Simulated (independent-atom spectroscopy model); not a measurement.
# Angle-resolved photoemission from 0.75 nm ZnSe on Si

Model calculation of the angle-resolved photoelectron peak ratio of a uniform film on a substrate, with effective attenuation lengths from TPP-2M inelastic mean free paths (nominal band gaps) corrected for elastic scattering by the single-scattering albedo, Dirac-Hartree-Slater cross sections, magic-angle geometry in the dipole approximation. Angles are from the surface normal. Film ZnSe (4.91 g/cm³) on Si (2.33 g/cm³), photon energy 1486.7 eV, peaks Zn 2p3/2 (film) and Si 2s (substrate).

Attenuation lengths: 0.904 nm for the film peak in the film, 2.12 nm for the substrate peak in the film and 2.75 nm in the substrate.

The ratio is R = R∞·[1 − exp(−d/(L_f cos θ))]/exp(−d/(L_s cos θ)), with L_f and L_s the first two lengths and R∞ = 2.669 the ratio of the bulk signals, which holds the third.

```
emission angle (°)  film/substrate ratio
                 0                  2.14
                10                  2.18
                20                  2.28
                30                  2.47
                40                  2.80
                45                  3.04
                50                  3.35
                55                  3.78
```
